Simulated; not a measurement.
Si₂N₂O:
Space group Cmc2₁ (No. 36); a = 8.9215 Å, b = 5.5172 Å, c = 4.8651 Å, α = 90.00°, β = 90.00°, γ = 90.00°

```csv
atom,site,symmetry,x,y,z
Si,8b,1,0.1766,0.1509,0.2289
N,8b,1,0.2819,0.3760,0.3837
O,4a,m..,0.0000,0.2123,0.2820
```
(The calculation used a cell of 10 atoms; values per cell refer to that cell.)

Relaxed with PBEsol.

### Question
Decompose the optical modes at the zone centre into irreducible representations, and say which are infrared and Raman allowed.

### Answer
Point group mm2: Γ_opt = 7A1 + 7A2 + 6B1 + 7B2. Infrared: A1, B1, B2. Raman: A1, A2, B1, B2.

### Question
Assign frequencies (DFPT, the unnamed program at the PBEsol level (PAW); without the LO–TO term).

### Answer
A1 178, B2 207, A1 237, A2 266, B2 308, A1 351, A2 385, B2 410, B1 412, A2 434, A1 467, B1 489, A2 607, B1 635, B2 662, B2 708, A1 717, A1 875, B1 882, A2 899, B2 908, A1 928, A2 964, B2 964, B1 965, B1 1052, A2 1053 cm⁻¹.

Subscripts of B labels follow the axes of the standard setting.

Space group Cmc2_1. The first step of the workflow began from a Materials Project structure, measured or hypothetical; the Crystallography Open Database files this formula in space group No. 36, but the cells were not matched. Its standing as an ambient phase is unchecked. Symmetry was held in the PBEsol relaxation; phonons on a q-mesh show no instability.

Potentials: the earlier of the program's two PAW sets. The files were generated under PBE; for other functionals the program regenerates the frozen cores, and for LDA and PBEsol the local potential too.
